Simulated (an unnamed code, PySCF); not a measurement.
Name substances whose values fall in all of these windows: mean static polarisability 51 to 75 bohr³ (M06-2X/def2-TZVPD, PySCF); atomisation energy 90 to 120 kcal/mol (CCSD(T)/CBS(def2-TZVPP,def2-QZVPP) + [CCSDT(Q) - CCSD(T)]/def2-SVP, the unnamed code).

One answer among several that fit: 

| substance | mean static polarisability | atomisation energy | conditions |
|---|---|---|---|
| Cl2Hg (SMILES [Cl][Hg][Cl]) | 60.9 bohr³ | 108.4 kcal/mol | gas phase, geometry B3LYP-D3(BJ)/def2-TZVP; electronic, to ground-state atoms. No spin-orbit coupling |

Stability and synthesis are not judged here.
